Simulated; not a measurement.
MnF2:
```
CELL_PARAMETERS angstrom
      3.44171    -3.44171     0.00000
      3.44171     3.44171     0.00000
      0.00000     0.00000     3.29358
ATOMIC_POSITIONS crystal
  Mn 0.50000 0.50000 0.50000
  Mn 0.00000 0.00000 0.00000
  F  0.69614 0.30386 0.00000
  F  0.30386 0.69614 0.00000
  F  0.19614 0.19614 0.50000
  F  0.80386 0.80386 0.50000
```
The run started spin-polarised and ended antiferromagnetic.

Relaxed with r²SCAN.

Q: Tabulate the valence density and the electron localisation function along the shortest Mn–F contact (2.09 Å), r²SCAN in a plane-wave PAW code.

A: 

| distance from Mn (Å) | density (e/Å³) | ELF |
|---|---|---|
| 0.21 | 22.52 | 0.87 |
| 0.31 | 16.55 | 0.82 |
| 0.42 | 10.80 | 0.74 |
| 0.52 | 6.29 | 0.64 |
| 0.63 | 3.31 | 0.52 |
| 0.73 | 1.64 | 0.37 |
| 0.84 | 0.82 | 0.21 |
| 0.94 | 0.49 | 0.11 |
| 1.05 | 0.41 | 0.09 |
| 1.15 | 0.47 | 0.20 |
| 1.25 | 0.67 | 0.49 |
| 1.36 | 1.07 | 0.73 |
| 1.46 | 1.82 | 0.80 |
| 1.57 | 3.24 | 0.81 |
| 1.67 | 5.50 | 0.77 |
| 1.78 | 8.34 | 0.69 |
| 1.88 | 11.15 | 0.57 |

The density is the valence pseudo-density with augmentation charge, so density and ELF within about 1 Å of a nucleus are not all-electron values.

Space group P4_2/mnm (rutile). The cell was relaxed with r²SCAN under the symmetry of its start, as lowered by the spin order. Spin order of the final state: antiferromagnetic, chosen from 2 collinear starts compared on coarse meshes (ties went to the first, and starts can fall back to one state), not a proven ground state. Other orbital occupations within this spin state were not tried. No Hubbard U is applied.

Potentials: the later of the program's two PAW sets.
